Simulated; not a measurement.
**CrGe3: balancing the decomposition**

All numbers below come from DFT PBE, scalar-relativistic, plane waves, PAW. All cells share a 420 eV cutoff and Γ-centred k meshes spaced at most about 0.3 Å⁻¹ (about 0.25 or finer for metals, 2π included). Spin is collinear in cells that carry moments; the others ran without spin or lost their moments.

Formation energies are uncorrected and refer to the elements' standard structures at the same level.

These are static total energies at zero pressure. The magnetic state reached may not be the lowest.

A trial structure of CrGe3 (reached from: AgTe3 type (Im-3m); relaxed: space group Im-3m (No. 229), a = 5.314 Å) has a formation energy of 0.462 eV/atom. At its composition the lowest mixture among the elements and 3 reference phases computed alike (others may be missing) consists of these:

```json
{"phase": "Ge (solid)", "source": "element", "ΔE_f (eV/atom)": "-0.003"}
{"phase": "Cr3Ge (Pm-3n)", "source": "Materials Project", "ΔE_f (eV/atom)": "-0.110"}
```

The lowest database cell of Ge (-0.003) lies slightly below the reference, hence the non-zero entry.

Task: Write the balanced decomposition and find its energy per atom, per formula unit and per mole of formula units.

Result: Balancing Cr and Ge gives 3 CrGe3 → 8 Ge + Cr3Ge. The left side holds 12 atoms, and the products take 8/12 (Ge) and 4/12 (Cr3Ge) of them. The mixture therefore lies at 8/12 × (-0.003) + 4/12 × (-0.110) = -0.039 eV/atom. The reaction energy is -0.039 − (0.462) = -0.501 eV/atom. Times 4 atoms that is -2.004 eV per CrGe3, and times 96.485 it is -193 kJ per mole of CrGe3. Decomposition is downhill, so the trial structure is unstable against this mixture.
